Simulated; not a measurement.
An input:

Input:
```yaml
crystal:
  lattice:
    - [3.4903571848, 0.0, 0.0]
    - [-1.7451785924, 3.0227379903, 0.0]
    - [0.0, 0.0, 6.16672333]
  atoms:
    - { symbol: Ti, position: [0.3333333333, 0.6666666667, 0.9858726346] }
    - { symbol: Se, position: [0.6666666667, 0.3333333333, 0.2436588216] }
    - { symbol: S, position: [0.0, 0.0, 0.7704685438] }
kpoints:
  mp_grid: { grid: [13, 13, 7] }
  band_path:
    path:
      - [[0.0, 0.0, 0.0], [0.5, 0.0, 0.0], [0.3333333333, 0.3333333333, 0.0], [0.0, 0.0, 0.0], [0.0, 0.0, 0.5], [0.5, 0.0, 0.5], [0.3333333333, 0.3333333333, 0.5], [0.0, 0.0, 0.5]]  # Γ-M-K-Γ-A-L-H-A
      - [[0.5, 0.0, 0.5], [0.5, 0.0, 0.0]]  # L-M
      - [[0.3333333333, 0.3333333333, 0.5], [0.3333333333, 0.3333333333, 0.0]]  # H-K
    npoints: 12
hamiltonian:
  xc: r2scan
  pseudopotentials: { paw: { folder: ./paw }, kind: paw }
scf:
  n_extra_bands: 8
  convergence: { dr2_threshold: 0.0000000001 }
  occupations: { method: gaussian, width: 0.05 }
checkpoint: { write: metal.run }
output:
  forces: true
  stress: true
  eigenvalues: true
  cutoff_correction: 700 eV
  dos:
    e_range: [-15.0, 12.0]
    de: 0.05
    nscf_kmesh: { grid: [20, 20, 10] }
    projected: { site_lists: { cell: [S, Se, Ti] } }
```

Task: How many symmetry operations and irreducible k-points will the run report?

Result: 6 operations, 126 of 1183 k-points.

Task: With a cutoff of 500 eV, how many plane waves at Γ?

Result: 1643.

It took around 2.2 core-minutes (rough) on shared server cores.

Space group P3m1. The workflow started from a Materials Project entry (that database holds measured and hypothetical structures alike); the Crystallography Open Database copy checked does not list it. Its standing as an ambient phase is unchecked. Symmetry was held in the r²SCAN relaxation; whether a distortion lowers the energy is not shown. No spin polarisation was allowed. A crystal of weakly bound layers computed without a dispersion correction: the cell and the soft elastic constants depend strongly on that.

Potentials: the earlier of the program's two PAW sets. The files were generated under PBE; for other functionals the program regenerates the frozen cores, and for LDA and PBEsol the local potential too.

The program is a plane-wave DFT code.
